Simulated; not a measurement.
**Two runs on LaTl**

The cell is COD entry 1523872, as deposited and not checked against the literature; nothing was relaxed. The listed cell was then made from it by scaling, straining or moving an atom.

First run: DFT, PBE, all-electron PAW with datasets made for the crystal, scalar-relativistic.

Command: `dft run input.yaml --threads 1 --pin off --max-ram 2048MiB --backend cpu --events-out ev --progress --plain --runs-dir out` The run took 18 s on 1 thread of Arm Neoverse N1, with other jobs on the host.

```yaml
crystal:
  lattice:
    - [4.013196069, 0.0, 0.0]
    - [0.0, 4.013196069, 0.0]
    - [0.0, 0.0, 4.013196069]
  atoms:
    - { symbol: La, position: [0.0, 0.0, 0.0] }
    - { symbol: Tl, position: [0.5, 0.5, 0.5] }
kpoints:
  mp_grid: { grid: [10, 10, 10] }
scf:
  occupations: { method: fermi_dirac, width: 0.05 }
hamiltonian:
  xc: pbe
  pseudopotentials: { kind: all_electron, datasets: crystal }
output:
  forces: true
  stress: true
  eigenvalues: true
  efg: { contact_densities: true }
```

Result: converged; pressure -0.65 GPa; no gap on the k mesh; 9 SCF iterations.

Spin–orbit coupling is left out, though it moves levels of the heavy atoms by tenths of an eV or more.

The input is then changed:

```diff
@@ -8,7 +8,8 @@
     - { symbol: Tl, position: [0.5, 0.5, 0.5] }
 kpoints:
-  mp_grid: { grid: [10, 10, 10] }
+  mp_grid: { grid: [5, 5, 5] }
 scf:
   occupations: { method: fermi_dirac, width: 0.05 }
+  lower_state_search: "off"
 hamiltonian:
   xc: pbe
```

Question: Predict the outcome of the changed run.

Answer: It converged; energy at zero smearing -0.2 meV/atom from the first run; pressure -0.54 GPa; no gap on the k mesh; 9 SCF iterations.
